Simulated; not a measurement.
## Structures of Be$_{2}$Pd: which is lowest?

Plane-wave DFT with scalar-relativistic PAW potentials, cutoff 420 eV, Γ-centred meshes chosen by cell and gap, Gaussian smearing with energies taken to zero width. Every cell was relaxed (cell and atoms) in a run of its own, within the symmetry of its start. Functional: PBEsol.

Relaxed structures (starts from databases or built by putting these elements on another compound's sites):
A. Fd-3m, 6 atoms in the computed cell, a = 6.184 Å; sites (symmetry × multiplicity) Be .-3m × 16, Pd -43m × 8; start: built
B. P6/mmm, 3 atoms in the computed cell, a = 3.686 Å, c = 2.592 Å; sites (symmetry × multiplicity) Be -6m2 × 2, Pd 6/mmm × 1; start: built

Problem. Rank them by energy. Could pressure change the order?

Solution.
| structure | group | E − E(lowest) (meV/atom) | V (Å³/atom) | gap on mesh (eV) |
| --- | --- | --- | --- | --- |
| A | Fd-3m | 0.0 | 9.85 | 0.00 |
| B | P6/mmm | 53 | 10.17 | 0.00 |

A is lowest, 53 meV/atom under B. The lowest is also the densest of these, so pressure wouldn't bring one of the others in at first order. Other structures may lie lower than all of these, and vibrations aren't counted.

Of two timed runs behind this (PBEsol cell relaxation; inputs of 3 to 6 atoms), the shorter took 10 s of wall time and the longer 17 s, on one thread of Arm Neoverse V2 or Intel Xeon 6975P-C (Granite Rapids). The hosts were shared with other jobs. The program was a development build.
